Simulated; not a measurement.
Level of theory: DFT PBE, scalar-relativistic, plane waves, PAW. All cells share a 420 eV cutoff and Γ-centred k meshes spaced at most about 0.3 Å⁻¹ (2π included). No spin polarisation in the final relaxations.

Temperature and zero-point effects are left out. All come from trial cells, and lower structures may exist.

**Question.** Order these relaxed structures of Sn2SeS by energy, lowest first, with the energy over the lowest of them.
A.

```
Sn Se S
1.0
     4.21382    0.00000    0.00000
     0.00000    4.21382    0.00000
     0.00000    0.00000    5.96228
Sn Se S
2 1 1
Direct
  0.00000 0.00000 0.50000
  0.50000 0.50000 0.00000
  0.50000 0.50000 0.50000
  0.00000 0.00000 0.00000
```

B.

```
Sn Se S
1.0
     4.21659    0.00000    0.00000
     0.00000    2.10860    5.94426
     0.00000   -2.10860    5.94426
Sn Se S
2 1 1
Direct
  0.00000 0.36815 0.36815
  0.50000 0.62615 0.62615
  0.50000 0.85610 0.85610
  0.00000 0.14961 0.14961
```

C.

```
Sn Se S
1.0
     5.90344   -2.07718    0.00000
     5.90344    2.07718    0.00000
    -0.00004    0.00000    4.43610
Sn Se S
2 1 1
Direct
  0.62285 0.62285 0.06391
  0.37185 0.37185 0.52584
  0.85426 0.85426 0.95720
  0.15221 0.15221 0.45305
```

**Answer.** C (0 meV/atom), B (13 meV/atom), A (25 meV/atom). Forms: C Cm; B Amm2; A Se and S ordered on rock salt sites, P4/mmm. Counting S or Se atoms around Sn (for each partner element, those within 1.25 times its shortest distance or 1.15 times the sum of covalent radii, where it is the nearest in units of that sum or under 1.3; a plus sign parts groups by distance over the sum of covalent radii; a slash parts the counts of unlike sites): C has Sn 3/3+2; B has Sn 1+4/5; A has Sn 6.

No dispersion correction is applied, so the spacing and binding between layers, chains or molecules are poorly described (Cm, Amm2), and this can change margins and order among such cells. Cells relaxed within their symmetry can be saddle points. Some structure types and database cells were kept out of the candidates from the start, so a known form may be missing.

Time and hardware: 3 of the runs behind this (PBE cell relaxation; inputs of 4 atoms) needed 28 s to 3.2 min of wall time each, on one thread of Intel Xeon 6975P-C (Granite Rapids). Launch command: `dft run input.yaml --threads 1 --pin off --max-ram 2560MiB --backend cpu --events-out ev --progress --plain --runs-dir out`. The hosts were shared, and the program was a development build.
